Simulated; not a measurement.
Data:

NaCl:
```yaml
crystal:
  lattice:
    - [6.68595, 0.00000, 0.00000]
    - [-3.34297, 5.79020, 0.00000]
    - [0.00000, 0.00000, 7.01605]
  atoms:
    - { symbol: Na, position: [0.00000, 0.66677, 0.50000] }
    - { symbol: Na, position: [0.66677, 0.00000, 0.50000] }
    - { symbol: Na, position: [0.33323, 0.33323, 0.50000] }
    - { symbol: Na, position: [0.00000, 0.33343, 0.00000] }
    - { symbol: Na, position: [0.33343, 0.00000, 0.00000] }
    - { symbol: Na, position: [0.66657, 0.66657, 0.00000] }
    - { symbol: Cl, position: [0.66667, 0.33333, 0.25003] }
    - { symbol: Cl, position: [0.66667, 0.33333, 0.74997] }
    - { symbol: Cl, position: [0.33333, 0.66667, 0.25003] }
    - { symbol: Cl, position: [0.33333, 0.66667, 0.74997] }
    - { symbol: Cl, position: [0.00000, 0.00000, 0.75006] }
    - { symbol: Cl, position: [0.00000, 0.00000, 0.24994] }
```

This is the r²SCAN-relaxed structure.

Q: All from r²SCAN in a plane-wave PAW code, unless another level is named. Give the Bader charges.

A: Na +0.89, Cl -0.89 e.

Space group P6_3/mmc (NiAs type). The first step of the workflow began from a Materials Project structure, measured or hypothetical; the Crystallography Open Database copy checked does not list it. It is not the phase usual at ambient conditions (space group No. 225). Symmetry was held in the r²SCAN relaxation; its stability against distortions is not shown here.

Potentials: the earlier of the program's two PAW sets. The files were generated under PBE; for other functionals the program regenerates the frozen cores, and for LDA and PBEsol the local potential too.
